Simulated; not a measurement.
LaNiO3:
```
CELL_PARAMETERS angstrom
      2.70393     1.56111     4.31647
     -2.70393     1.56111     4.31647
      0.00000    -3.12223     4.31647
ATOMIC_POSITIONS crystal
  La 0.25000 0.25000 0.25000
  La 0.75000 0.75000 0.75000
  Ni 0.00000 0.00000 0.00000
  Ni 0.50000 0.50000 0.50000
  O  0.79792 0.25000 0.70208
  O  0.20208 0.75000 0.29792
  O  0.70208 0.79792 0.25000
  O  0.29792 0.20208 0.75000
  O  0.25000 0.70208 0.79792
  O  0.75000 0.29792 0.20208
```

Relaxed with PBEsol. Special points in fractions of this cell's reciprocal vectors: Γ (0.000, 0.000, 0.000); T (0.500, 0.500, 0.500); H2 (0.746, 0.254, 0.500); H0 (0.500, -0.254, 0.254); L (0.500, 0.000, 0.000); S0 (0.377, -0.377, 0.000); S2 (0.623, 0.000, 0.377); F (0.500, 0.000, 0.500).

Q: List the band energies nearest the Fermi level at these points for PBEsol (plane waves, PAW).

A: In eV from the Fermi level; about four levels below and three above (degenerate sets whole), none deeper than 8.9 eV; points with the same levels are listed once.

```csv
k,below,above
Γ,-1.04 -1.04 -0.23 -0.15 -0.15,2.65 2.65 3.21 3.21
T,-0.84 -0.84 -0.84 -0.84,0.96 0.96 0.96 0.96
H2,-0.63 -0.63 -0.19 -0.19,1.72 1.72 3.79 3.79
L,-0.96 -0.96 -0.74 -0.74,1.00 1.00 1.09 1.09
S0,-0.77 -0.46 -0.20 -0.12,1.22 2.16 3.78 3.78
F,-0.68 -0.51 -0.45 -0.04,0.90 2.63 3.76 3.77
```

Space group R-3c. The first step of the workflow began from a Materials Project structure, measured or hypothetical; the Crystallography Open Database files this formula in space group No. 167, but the cells were not matched. Its standing as an ambient phase is unchecked. The PBEsol relaxation kept the symmetry of its start; its stability against distortions is not shown here. The workflow began spin-polarised and lost its moments. No Hubbard U is applied. The compound may be a true metal, but semilocal functionals without U, or a wrong spin order, can also close a gap. Scalar-relativistic: spin–orbit coupling is off unless named, which matters more the heavier the elements.

Potentials: the earlier of the program's two PAW sets. The files were generated under PBE; for other functionals the program regenerates the frozen cores, and for LDA and PBEsol the local potential too.
